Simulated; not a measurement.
Data:

Relaxed ZrO$_{2}$ (space group Pnma):

```
CELL_PARAMETERS angstrom
      7.58045     0.00000     0.00000
      0.00000     3.39862     0.00000
      0.00000     0.00000     5.34845
ATOMIC_POSITIONS crystal
  Zr 0.83070 0.25000 0.14527
  Zr 0.16930 0.75000 0.85473
  Zr 0.66930 0.75000 0.64527
  Zr 0.33070 0.25000 0.35473
  O  0.11057 0.25000 0.10707
  O  0.88943 0.75000 0.89293
  O  0.38943 0.75000 0.60707
  O  0.61057 0.25000 0.39293
  O  0.35855 0.75000 0.12794
  O  0.64145 0.25000 0.87206
  O  0.14145 0.25000 0.62794
  O  0.85855 0.75000 0.37206
```

The atoms are displaced by Q × the pattern below (from a DFPT mode at Γ, largest move 1; Q in Å), at fixed cell.

```tsv
atom	x	y	z
Zr1	0.000	0.071	0.000
Zr2	0.000	0.071	0.000
Zr3	0.000	0.071	0.000
Zr4	0.000	0.071	0.000
O5	0.000	0.597	0.000
O6	0.000	0.597	0.000
O7	0.000	0.597	0.000
O8	0.000	0.597	0.000
O9	0.000	-1.000	0.000
O10	0.000	-1.000	0.000
O11	0.000	-1.000	0.000
O12	0.000	-1.000	0.000
```

Method: LDA (plane waves to 420 eV, PAW, scalar-relativistic). k mesh 4×8×5 (Γ-centred), Fermi-Dirac smearing 0.05 eV. E stands for the smeared free energy. This structure of ZrO2 comes from the Materials Project and wasn't matched to a measured cell, so whether it has been observed is unchecked; the measured ambient cells at hand have space group No. 14 or 29 or 137 or 225. ZrO2 is run without spin polarisation. ZrO2 was relaxed with its symmetry unable to fall. The zero of ΔE is the undisplaced structure.

The scan covers Q from -0.180 to 0.180 Å in 13 points.

Problem. Which space group does the distorted structure have?

Solution. Pna2_1 (No. 33), lowered from Pnma.

Problem. Is the energy the same for equal positive and negative displacements?

Solution. Even: the same for both signs.

Problem. Is this a single well or a double well?

Solution. A single well with its minimum at or next to zero displacement.

Problem. What is the energy change at Q = 0.180 Å?

Solution. 1545 meV/cell.

Problem. What harmonic wavenumber does the curvature at Q = 0 give?

Solution. 538 cm⁻¹.

(A displaced cell: forces are minus the slopes of the energy, force constants its curvatures, and phonons follow from these.)
